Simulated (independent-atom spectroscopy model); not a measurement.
## X-ray reflectivity of AlAs / W / GaAs / Al₂O₃

Calculated: specular X-ray reflectivity by Parratt recursion with Névot-Croce roughness and Henke factors; no beam divergence or background; θ is the grazing angle of incidence, not 2θ. Photon energy 8047.8 eV; layers from the top.

```tsv
layer	density (g/cm³)	thickness (nm)	roughness of its top (nm)
AlAs	3.66	4.43	0.79
W	17.06	3.14	0.77
GaAs	4.63	5.41	0.53
Al₂O₃	3.95	substrate	0.56
```

(θ (°), log₁₀ R): (0.100, -0.01), (0.150, -0.02), (0.200, -0.03), (0.250, -0.04), (0.300, -0.12), (0.350, -0.23), (0.400, -0.37), (0.450, -0.54), (0.500, -0.73), (0.550, -0.93), (0.600, -1.12), (0.650, -1.28), (0.700, -1.41), (0.750, -1.52), (0.800, -1.62), (0.850, -1.72), (0.900, -1.84), (0.950, -1.98), (1.000, -2.15), (1.050, -2.34), (1.100, -2.57), (1.150, -2.83), (1.200, -3.14), (1.250, -3.48), (1.300, -3.84), (1.350, -4.13), (1.400, -4.26), (1.450, -4.30), (1.500, -4.32), (1.550, -4.37), (1.600, -4.43), (1.650, -4.48), (1.700, -4.51), (1.750, -4.50), (1.800, -4.48), (1.850, -4.47), (1.900, -4.47), (1.950, -4.50), (2.000, -4.55), (2.050, -4.63)

The reflectivity stays below one half from 0.4° on. Away from its ends the grid shows 1 minimum deeper than 0.02 in log₁₀ R, and log₁₀ R is -4.6 at 2.05°.
